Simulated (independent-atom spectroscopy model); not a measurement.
X-ray reflectivity of Si₃N₄ / ZrN / SiO₂

Simulated: specular X-ray reflectivity by Parratt recursion with Névot-Croce roughness and Henke factors; no beam divergence or background; θ is the grazing angle of incidence, not 2θ. Photon energy 8047.8 eV; layers from the top.

```csv
layer,density (g/cm³),thickness (nm),roughness of its top (nm)
Si₃N₄,2.98,6.54,0.49
ZrN,6.5,42.7,0.87
SiO₂,2.2,substrate,0.57
```

(θ (°), log₁₀ R): (0.070, 0.00), (0.090, -0.01), (0.110, -0.01), (0.130, -0.01), (0.150, -0.01), (0.170, -0.01), (0.190, -0.02), (0.210, -0.02), (0.230, -0.02), (0.250, -0.03), (0.270, -0.04), (0.290, -0.05), (0.310, -0.08), (0.330, -0.15), (0.350, -0.43), (0.370, -0.99), (0.390, -1.51), (0.410, -2.17), (0.430, -1.72), (0.450, -1.94), (0.470, -2.77), (0.490, -2.34), (0.510, -1.82), (0.530, -2.03), (0.550, -3.41), (0.570, -2.16), (0.590, -1.87), (0.610, -2.17), (0.630, -3.04), (0.650, -2.27), (0.670, -2.04), (0.690, -2.31), (0.710, -3.11), (0.730, -2.58), (0.750, -2.29), (0.770, -2.47), (0.790, -3.26), (0.810, -3.09), (0.830, -2.63), (0.850, -2.71)

The reflectivity stays below one half from 0.35° on. Away from its ends the grid shows 6 minima deeper than 0.02 in log₁₀ R, and log₁₀ R is -2.7 at 0.85°.
